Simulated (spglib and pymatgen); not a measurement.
## Li₂S structure problem

```
Li2S
1.0
    0.00000     2.83517     2.83517
    2.83517     0.00000     2.83517
    2.83517     2.83517     0.00000
Li S
2 1
Cartesian
  4.25276   4.25276   4.25276
  1.41759   1.41759   1.41759
  0.00000   0.00000   0.00000
```

Question: Give the reciprocal lattice vectors (with 2π) and the volume of the Brillouin zone.

Answer: rows in 1/Å:
```
-1.1081   1.1081   1.1081
 1.1081  -1.1081   1.1081
 1.1081   1.1081  -1.1081
```

Zone volume 5.442 Å⁻³.

Question: How many irreducible k-points remain of a Γ-centred 8×8×8 mesh, with time reversal?

Answer: 29 of 512.

Question: Which high-symmetry points and path would a band plot use?

Answer: One answer among several that fit: the path of Hinuma et al. (seekpath, lattice type cF2): Γ–X, X–U, K–Γ, Γ–L, L–W, W–X.

| point | k1 | k2 | k3 |
|---|---|---|---|
| Γ | 0.0000 | 0.0000 | 0.0000 |
| X | 0.5000 | 0.0000 | 0.5000 |
| U | 0.6250 | 0.2500 | 0.6250 |
| K | 0.3750 | 0.3750 | 0.7500 |
| L | 0.5000 | 0.5000 | 0.5000 |
| W | 0.5000 | 0.2500 | 0.7500 |

Coordinates from mp-1153 of the Materials Project (computed, not measured). Analysis: spglib and pymatgen, 0.01 Å.
